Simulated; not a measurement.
## Computed properties of Si

Si:
```xyz
12
Lattice="1.9119 -5.3480 0.0000 1.9119 5.3480 0.0000 0.0000 0.0000 12.6518" Properties=species:S:1:pos:R:3 pbc="T T T"
Si     1.9119    -2.7491     5.6313
Si     1.9119     2.7491     7.0205
Si     1.9119     2.7491    11.9572
Si     1.9119    -2.7491     0.6946
Si     1.9119     0.7623     8.3148
Si     1.9119    -0.7623     4.3370
Si     1.9119    -0.7623     1.9889
Si     1.9119     0.7623    10.6629
Si     1.9119    -5.0398     5.1792
Si     1.9119     5.0398     7.4726
Si     1.9119     5.0398    11.5051
Si     1.9119    -5.0398     1.1467
```

Space group Cmcm (No. 63); conventional cell a = 3.824 Å, b = 10.696 Å, c = 12.652 Å, α = β = γ = 90.00°.

Method: plane-wave PAW PBEsol. Geometry: relaxed at this level of theory. Other levels are named where they apply.

Cell and energy:

```yaml
volume_per_atom: 21.56 Å³
density: 2.16 g/cm³
```

Electronic structure:

```yaml
band_gap: 0.39 eV (indirect)
valence_band_maximum: at Y (k = 0.500, 0.500, 0.000)
conduction_band_minimum: on the Γ–Y line, 76 % of the way from Γ (k = 0.380, -0.380, 0.000) (2 equivalent valleys)
smallest_direct_gap_on_the_standard_path: 0.48 eV
electron_effective_mass: 0.13, 0.32, 2.4 mₑ (principal values)
hole_effective_mass: 0.14, 0.42, 2.0 mₑ (principal values)
HSE06 gap on the PBEsol cell: 1.03 eV
```

Mechanics:

```yaml
Bulk modulus (Birch–Murnaghan fit): 80.5 GPa
Pressure derivative B′: 4.2
Elastic constants (relaxed ions, GPa): C11 = 158, C22 = 196, C33 = 140, C12 = 39.7, C13 = 38.9, C23 = 45.2, C44 = 33.6, C55 = 36.8, C66 = 47.0
mechanical_stability: stable (all eigenvalues of C positive)
hill_bulk_and_shear_moduli: 81.7 and 46.5 GPa
Young's modulus: 117 GPa
Poisson's ratio: 0.26
debye_temperature_from_the_elastic_constants: 551 K
```

Dielectric response:

```yaml
Electronic dielectric constant ε∞ (DFPT): 13.0 (xx), 14.9 (yy), 11.4 (zz)
```

The first step of the workflow began from a Materials Project structure, measured or hypothetical; the Crystallography Open Database copy checked does not list it. It is not the phase usual at ambient conditions (space group No. 227). Symmetry was held in the PBEsol relaxation; whether a distortion lowers the energy is not shown.

Potentials: the earlier of the program's two PAW sets. The files were generated under PBE; for other functionals the program regenerates the frozen cores, and for LDA and PBEsol the local potential too.
